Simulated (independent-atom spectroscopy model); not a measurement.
**Electron backscattering and penetration of RbInH₃**

Material: RbInH₃, density 3.898 g/cm³ (from a DFT-relaxed cell). Monte Carlo simulation with 6000 electron tracks, free-atom Dirac elastic cross sections and the Joy-Luo stopping power; no straggling, secondaries or channelling.

Beam tilt 0° from the normal.

```csv
beam (keV),backscatter coefficient,mean exit energy / beam energy,depth holding 99 % of tracks (nm),median deposition depth (nm),radius holding 90 % of exits (nm)
7,0.36,0.72,440,130,220
15,0.36,0.72,1500,450,790
20,0.36,0.72,2400,720,1300
```

Run: 1.4 s of CPU time on 1 thread of Intel(R) Xeon(R) Processor @ 2.60GHz (shared host), peak memory 0.87 GiB.
